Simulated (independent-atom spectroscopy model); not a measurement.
# X-ray reflectivity of Be / SiO₂

Model calculation of the specular X-ray reflectivity by Parratt recursion with Névot-Croce roughness and Henke factors; no beam divergence or background; θ is the grazing angle of incidence, not 2θ. Photon energy 8047.8 eV; layers from the top.

```
layer  density (g/cm³)  thickness (nm)  roughness of its top (nm)
   Be             1.58            2.13                       0.67
 SiO₂              2.2       substrate                       0.71
```

(θ (°), log₁₀ R): (0.100, 0.00), (0.150, -0.01), (0.200, -0.02), (0.250, -0.99), (0.300, -1.56), (0.350, -1.97), (0.400, -2.31), (0.450, -2.60), (0.500, -2.88), (0.550, -3.14), (0.600, -3.39), (0.650, -3.64), (0.700, -3.88), (0.750, -4.13), (0.800, -4.38), (0.850, -4.63), (0.900, -4.88), (0.950, -5.12), (1.000, -5.33), (1.050, -5.49), (1.100, -5.59), (1.150, -5.64), (1.200, -5.66), (1.250, -5.67), (1.300, -5.69), (1.350, -5.71), (1.400, -5.74), (1.450, -5.78), (1.500, -5.83), (1.550, -5.89), (1.600, -5.95), (1.650, -6.02), (1.700, -6.10), (1.750, -6.19), (1.800, -6.28), (1.850, -6.38), (1.900, -6.48), (1.950, -6.59), (2.000, -6.71), (2.050, -6.83)

The reflectivity stays below one half from 0.25° on. Away from its ends the grid shows no minima deeper than 0.02 in log₁₀ R, and log₁₀ R is -6.8 at 2.05°.
